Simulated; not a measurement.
SiC in space group P6_3mc (No. 186; Pearson symbol hP16) at seven volumes, the unnamed program at the PBEsol level (PAW), shape and atoms relaxed at each. One row is withheld.

| V (Å³/atom) | P (GPa) | gap on the k-mesh (eV) |
|---|---|---|
| 9.405 | 25.09 | 1.62 |
| 9.715 | 15.47 | 1.63 |
| 10.025 | ? | ? |
| 10.336 | 0.00 | 1.66 |
| 10.646 | -6.19 | 1.67 |
| 10.956 | -11.54 | 1.68 |
| 11.266 | -16.15 | 1.69 |

**Question.** Fit the shown pressures and predict the withheld one.

**Answer.** P = (3/2)B₀(x^(7/2) − x^(5/2))[1 + (3/4)(B′ − 4)(x − 1)] with x = (V₀/V)^(2/3). Least squares on the six rows gives V₀ = 10.336 Å³/atom, B₀ = 222 GPa, B′ = 3.87. At V = 10.025, x = 1.0206 and P = 7.20 GPa. The run itself gave 7.17 GPa.

**Question.** Do the same for the gap.

**Answer.** A parabola in y = ln(V/V₀) gives E_g = 1.66 + (0.4)y + (0)y² eV; at y = -0.0306 that is 1.65 eV. The run gave 1.65 eV.

The workflow started from an entry of the Crystallography Open Database (COD). Its sites differ from those of the usual phase in this space group: another stacking or structure type. The cell was relaxed with PBEsol under the symmetry of its start; its stability against distortions is not shown here.

Potentials: the later of the program's two PAW sets.
